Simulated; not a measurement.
# K2Be2O3 — electrostatic potentials at the O nuclei

Cell: a Materials Project structure (computed, not necessarily an observed phase).

```cif
data_K2Be2O3
_symmetry_space_group_name_H-M 'P2_1/c'
_symmetry_Int_Tables_number 14
_cell_length_a 4.9562
_cell_length_b 8.1878
_cell_length_c 6.4372
_cell_angle_alpha 90.000
_cell_angle_beta 115.034
_cell_angle_gamma 90.000
loop_
_atom_site_label
_atom_site_type_symbol
_atom_site_symmetry_multiplicity
_atom_site_Wyckoff_symbol
_atom_site_fract_x
_atom_site_fract_y
_atom_site_fract_z
K K 4 e 0.2145 0.3542 0.9207
Be Be 4 e 0.3028 0.5094 0.5038
O9 O 2 a 0.0000 0.5000 0.5000
O11 O 4 e 0.3892 0.9589 0.7969
```

One atom of each set is listed.

Computed with an electronic-structure code: DFT, PBE, plane waves and PAW, scalar-relativistic, 420 eV cutoff, Γ-centred 5×3×4 k-points, Fermi–Dirac smearing 0.02 eV.

The potential at a nucleus is that of all electrons and the other nuclei. A higher potential binds the core electrons more strongly, so differences between sites of one element are the initial-state part of core-level shifts.

(1) Rank the O sites by the potential at the nucleus, lowest first, and give each against the lowest.
A. O11: 2 Be at 1.58 Å, angle 78°; also 4 K at 2.68–3.27 Å
B. O9: 2 Be at 1.49 Å, angle 180°; also 4 K at 2.73–3.20 Å

Answers

(1) A (0.00 V), B (0.28 V).

Timing: the run behind this (14 atoms in its input) took 24 s (wall time) on one thread of AMD EPYC 7R13 (Zen 3). Command: `dft run input.yaml --threads 1 --pin off --max-ram 2560MiB --backend cpu --events-out ev --progress --plain --runs-dir out`. The host was shared with other jobs. The program was a development build.
